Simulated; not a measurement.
**Several inputs for MoS2 with an S vacancy**

Cell: a supercell of MoS2 (space group P6_3/mmc) built from a COD entry, with all atoms left at the host's positions.

Space group P3m1 (No. 156); a = 9.5070, c = 12.3240 Å, γ = 120.00°.

```
site  Wyckoff  site symmetry       x       y       z
 Mo1       1a            3m.  0.0000  0.0000  0.2500
 Mo2       6e              1  0.0000  0.3333  0.2500
 Mo6       1b            3m.  0.3333  0.6667  0.2500
 Mo8       1c            3m.  0.6667  0.3333  0.2500
Mo10       3d            .m.  0.1111  0.8889  0.7500
Mo12       3d            .m.  0.1111  0.5556  0.7500
Mo14       3d            .m.  0.4444  0.2222  0.7500
 S19       6e              1  0.0000  0.3333  0.6230
 S23       1b            3m.  0.3333  0.6667  0.6230
 S25       1c            3m.  0.6667  0.3333  0.6230
 S27       3d            .m.  0.1111  0.8889  0.1230
 S29       3d            .m.  0.1111  0.5556  0.1230
 S31       3d            .m.  0.4444  0.2222  0.1230
 S36       1a            3m.  0.0000  0.0000  0.8770
 S37       6e              1  0.0000  0.3333  0.8770
 S41       1b            3m.  0.3333  0.6667  0.8770
 S43       1c            3m.  0.6667  0.3333  0.8770
 S45       3d            .m.  0.1111  0.8889  0.3770
 S47       3d            .m.  0.1111  0.5556  0.3770
 S49       3d            .m.  0.4444  0.2222  0.3770
```

One atom of each set is listed.

Reference run. All values are calculated (DFT, PBE, plane waves and PAW, scalar-relativistic, 420 eV cutoff, Γ-centred 3×3×2 k-points, Fermi–Dirac smearing 0.01 eV, cell charge +2), not measured.

It gives V_zz (10²¹ V/m²) Mo10 -10.52 (η 0.47), S25 -5.18 (η 0.00), among others. Each of these runs changes the input as listed (caps on SCF iterations aside):

A. accuracy: not typed → medium
B. hamiltonian.hubbard: not typed → {sites: [{species: Mo, l: d, u_eff: 8.0}], double_counting: amf}

(1) Which of these changes matter for the gradients?

Answers

(1) 

```json
{"run": "A", "Mo10 V_zz (η)": "-10.52 (0.47)", "S25 V_zz (η)": "-5.18 (0.00)", "largest change of a gradient tensor, all atoms": "0.00", "note": "converged"}
{"run": "B", "Mo10 V_zz (η)": "-24.8 (0.09)", "S25 V_zz (η)": "-6.05 (0.00)", "largest change of a gradient tensor, all atoms": "18.33", "note": "converged; a gap opens"}
```

Run B moves them most, on Mo12 (V_zz from -6.11 to -24.3).

On the reference run: The run isn't spin-polarised, and a state with spin may lie lower. The defect repeats with the cell of 53 atoms, so it feels its images: sites between two images don't show the values beside a lone defect, and zeros or small values of η there can come from the images' arrangement. Mo and S carry a gradient in the pure host already, so the values there aren't the defect's effect alone. A uniform background compensates the cell's charge. The defect cell has no gap above 0.1 eV on its mesh, so the values can hang on the smearing and the k-mesh. Without spin–orbit coupling (the program notes it for Mo) the gradients can shift by some per cent, and by up to a factor of two, as the program warns. The neighbours have not yet relaxed around the defect (largest force 0.90 eV/Å), so a real crystal will differ.

Time and hardware: 3 timed runs behind this (inputs of 53 atoms) took 32 to 51 s of wall time each, on 4 threads of AMD EPYC 9B45 (Zen 5). Launch command: `dft run input.yaml --threads 4 --pin off --max-ram 8192MiB --backend cpu --events-out ev --progress --plain --runs-dir out`. The machines were shared with other jobs. The program was a development build.
